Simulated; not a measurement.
Problem. Each is relaxed and computed with an electronic-structure code at the PBEsol level (PAW). Which is the only metal?
A) InGaP2, R3m (In on 3a, Ga on 3a, P on 3a, P on 3a)
B) TaP, I4_1md (Ta on 4a, P on 4a)
C) Ta2O5, Pmmm (Pearson symbol oP7)
D) AlGaP2, P-4m2 (Al on 1c, Ga on 1a, P on 2g)

Solution. B, TaP, I4_1md (Ta on 4a, P on 4a). TaP: metal; InGaP2: gap 0.66 eV (direct); Ta2O5: gap 0.32 eV (indirect); AlGaP2: gap 1.46 eV (indirect). Standing as an ambient phase not checked: TaP, I4_1md (Ta on 4a, P on 4a); InGaP2, R3m (In on 3a, Ga on 3a, P on 3a, P on 3a); Ta2O5, Pmmm (Pearson symbol oP7); AlGaP2, P-4m2 (Al on 1c, Ga on 1a, P on 2g). Perhaps ordered models of mixed-site phases: InGaP2, R3m (In on 3a, Ga on 3a, P on 3a, P on 3a); AlGaP2, P-4m2 (Al on 1c, Ga on 1a, P on 2g). Unstable at this level: Ta2O5, Pmmm (Pearson symbol oP7). All cells were relaxed under the symmetry of their starts (and spin orders); stability against distortions was not tested throughout. Rows with no word on spin ran without spin polarisation. Scalar-relativistic: spin–orbit coupling is off unless named, which matters more the heavier the elements.

Potentials: the later of the program's two PAW sets.
